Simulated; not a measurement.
Energies of structures of BN at several levels, each column relative to the first row (F-43m, cF8, zinc blende type), in eV/atom. Geometries are relaxed with PBEsol (plane waves to 420 eV, PAW, scalar-relativistic) unless a column says relaxed; all runs are the program, PAW (cutoffs: HSE06 on this geometry 420 eV, r2SCAN on this geometry 500 eV). Columns compare only within themselves. The P6₃/mmc, hP4 row without a named type is layered BN stacked with boron above boron; in the B_k row boron sits above nitrogen. No level here has a dispersion term.

| structure | PBEsol | HSE06 on this geometry | r2SCAN on this geometry |
|---|---|---|---|
| F-43m, cF8, zinc blende type | 0.000 | 0.00 | 0.000 |
| P6₃mc, hP8, AFLOW prototype AB_hP8_186_ab_ab (B5, as in SiC) | +0.007 | [?] | – |
| P6₃mc, hP4, wurtzite type | +0.017 | [?] | +0.019 |
| P6₃/mmc, hP4, AFLOW prototype AB_hP4_194_c_d (B_k, as in BN) | +0.029 | [?] | – |
| P6₃/mmc, hP4 | +0.029 | [?] | – |
| Fm-3m, cF8, rock salt type | +1.684 | [?] | +1.878 |
| P6₃/mmc, hP4, NiAs type | +1.705 | [?] | – |

Question: What belongs in the gaps?

Answer: 
- P6₃mc, hP8, AFLOW prototype AB_hP8_186_ab_ab (B5, as in SiC), HSE06 on this geometry: +0.01
- P6₃mc, hP4, wurtzite type, HSE06 on this geometry: +0.02
- P6₃/mmc, hP4, AFLOW prototype AB_hP4_194_c_d (B_k, as in BN), HSE06 on this geometry: -0.04
- P6₃/mmc, hP4, HSE06 on this geometry: -0.04
- Fm-3m, cF8, rock salt type, HSE06 on this geometry: +1.87
- P6₃/mmc, hP4, NiAs type, HSE06 on this geometry: +1.88

At HSE06 on this geometry, P6₃/mmc, hP4, AFLOW prototype AB_hP4_194_c_d (B_k, as in BN) and P6₃/mmc, hP4 are level within the accuracy. At r2SCAN on this geometry the lowest of those computed is still F-43m, cF8, zinc blende type. HSE06 energies come from a coarser k-mesh.

1 run with a doubtful electronic state, a coarser numerical grid, an end not at rest or a source that can't be used is left out. 5 generated cells of layers, chains or molecules, poorly bound without dispersion, are left out. Each run could gain symmetry but not lose that of its start, so entries can be saddle points. From databases, or of a type measured for this composition: F-43m, cF8, zinc blende type; P6₃mc, hP4, wurtzite type; P6₃/mmc, hP4, AFLOW prototype AB_hP4_194_c_d (B_k, as in BN); the others are generated cells (placed on structure types, drawn at random, substituted or restacked) that were not matched to a known phase here. Static energies at zero pressure. The runs use different k-meshes, so differences are rounded accordingly. No spin polarisation in the result. Without a van der Waals term the distances between layers are poorly fixed, and the energies of layered against dense BN are uncertain too.
